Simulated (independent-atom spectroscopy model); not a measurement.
Sm: electron backscattering and penetration

Material: Sm, density 7.389 g/cm³ (from a cell in the Crystallography Open Database). Monte Carlo simulation with 6000 electron tracks, free-atom Dirac elastic cross sections and the Joy-Luo stopping power; no straggling, secondaries or channelling.

Input settings:

```yaml
task: "sem"
elements: ["Sm"]
counts: [1]
density: 7.389   # g/cm^3
beam_energy: [3, 10, 20]   # keV
tilt: 0   # deg
```

Beam tilt 0° from the normal.

```
beam (keV)  backscatter coefficient  mean exit energy / beam energy  depth holding 99 % of tracks (nm)  median deposition depth (nm)  radius holding 90 % of exits (nm)
         3                     0.42                            0.74                                 82                            23                                 35
        10                     0.42                            0.75                                450                           130                                220
        20                     0.43                            0.76                               1300                           380                                710
```

Run: 1.1 s of CPU time on 1 thread of Intel(R) Xeon(R) Processor @ 2.60GHz (shared host), peak memory 0.87 GiB.
